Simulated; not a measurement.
**From formation energies to a reaction energy: MgSnO2**

Method: DFT PBE, scalar-relativistic, plane waves, PAW. Settings: cutoff 420 eV, Γ-centred meshes spaced at most about 0.3 Å⁻¹, and about 0.25 Å⁻¹ or finer for metals (2π included), Gaussian smearing. No spin polarisation.

The zero of energy is the elements' standard structures at the same level (O₂ as a molecule); no fitted shifts are applied. The references include grey tin.

These are static total energies at zero pressure. No dispersion correction is applied, so the spacing and binding between layers, chains or molecules are poorly described (SnO P4/nmm).

A trial structure of MgSnO2 (reached from: DyErTe2 type (P4/mmm); relaxed: space group P4/mmm (No. 123), a = 3.415 Å, c = 4.767 Å) has a formation energy of -1.442 eV/atom. At its composition the lowest mixture among the elements and 15 reference phases computed alike (others may be missing) consists of these:

```tsv
phase	source	ΔE_f (eV/atom)
MgO (Fm-3m)	Materials Project	-2.685
SnO (P4/nmm)	COD	-1.261
```

Q: Write the balanced decomposition and find its energy per atom, per formula unit and per mole of formula units.

A: Balancing Mg, Sn and O gives MgSnO2 → MgO + SnO. The left side holds 4 atoms, and the products take 2/4 (MgO) and 2/4 (SnO) of them. The mixture therefore lies at 2/4 × (-2.685) + 2/4 × (-1.261) = -1.973 eV/atom. The reaction energy is -1.973 − (-1.442) = -0.531 eV/atom. Times 4 atoms that is -2.124 eV per MgSnO2, and times 96.485 it is -205 kJ per mole of MgSnO2. Decomposition is downhill, so the trial structure is unstable against this mixture.
